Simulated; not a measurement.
Computed properties of LaNiO3

LaNiO$_{3}$:
```cif
data_LaNiO3
_chemical_formula_sum 'La1 Ni1 O3'
_space_group_name_H-M_alt 'Pm-3m'
_space_group_IT_number 221
_space_group_name_Hall '-P 4 2 3'
_cell_length_a 3.78035
_cell_length_b 3.78035
_cell_length_c 3.78035
_cell_angle_alpha 90.000
_cell_angle_beta 90.000
_cell_angle_gamma 90.000
loop_
_atom_site_label
_atom_site_type_symbol
_atom_site_symmetry_multiplicity
_atom_site_Wyckoff_symbol
_atom_site_fract_x
_atom_site_fract_y
_atom_site_fract_z
_atom_site_occupancy
La1 La 1 b 0.50000 0.50000 0.50000 1
Ni1 Ni 1 a 0.00000 0.00000 0.00000 1
O1 O 3 d 0.00000 0.00000 0.50000 1
```

Space group Pm-3m (No. 221), cubic perovskite; conventional cell a = b = c = 3.780 Å, α = β = γ = 90.00°.

Method: DFT-PBEsol with PAW potentials. Structure relaxed to zero pressure with the same functional. Other levels are named where they apply.

Cell and energy:

- Volume per atom: 10.81 Å³
- Density: 7.55 g/cm³
- Formation energy from the elements (no fitted shifts): -2.20 eV/atom

Electronic structure:

* **Electronic character**: metallic (no gap)
* **Density of states at the Fermi level**: 0.25 states/eV per atom (mean over ±0.08 eV)
* **Gap with spin–orbit coupling**: none (metallic)

Magnetism:

- Magnetic order: non-magnetic (starting moments vanished)

Mechanics:

* **Bulk modulus (Birch–Murnaghan fit)**: 208 GPa
* **Pressure derivative B′**: 4.5
* **Elastic constants (relaxed ions, GPa)**: C11 = 380, C12 = 122, C44 = 93.3
* **Mechanical stability**: stable (all eigenvalues of C positive)
* **Hill bulk and shear moduli**: 208 and 106 GPa
* **Young's modulus**: 273 GPa
* **Poisson's ratio**: 0.28
* **Debye temperature from the elastic constants**: 563 K

Phonons:

* **Highest zone-centre frequency**: 607 cm⁻¹
* **Zone-centre stability**: no imaginary mode at Γ

The workflow started from a Materials Project entry (that database holds measured and hypothetical structures alike); the Crystallography Open Database copy checked does not list it. COD files the formula under space group No. 167. Its standing as an ambient phase is unchecked. The cell was relaxed with PBEsol under the symmetry of its start. The workflow began spin-polarised and lost its moments. No Hubbard U is applied. The compound may be a true metal, but semilocal functionals without U, or a wrong spin order, can also close a gap. As this level gives no gap, shear constants depend on the k-mesh and smearing (Fermi–Dirac, 0.1 eV here). As this level gives no gap, phonon frequencies hold no LO–TO term and depend on the k-mesh and smearing (Fermi–Dirac, 0.1 eV here). The references are the lowest solids computed at this level, not always the standard phases (solids in place of the gases). Scalar-relativistic: spin–orbit coupling is off unless named, which matters more the heavier the elements.

Potentials: the later of the program's two PAW sets.
